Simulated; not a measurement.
Task: CdTe (rock salt, Fm-3m) is relaxed with DFT-PBEsol with PAW potentials. What lattice parameters of the conventional cell result?

Result: a = 5.998 Å.

Task: Is it a metal or does it have a gap at this level?

Result: No gap at this level.

This is a known high-pressure phase of the composition, computed here at zero pressure and temperature. Symmetry was held in the PBEsol relaxation; its stability against distortions is not shown here. Scalar-relativistic: spin–orbit coupling is off unless named, which matters more the heavier the elements.

Potentials: the earlier of the program's two PAW sets. The files were generated under PBE; for other functionals the program regenerates the frozen cores, and for LDA and PBEsol the local potential too.
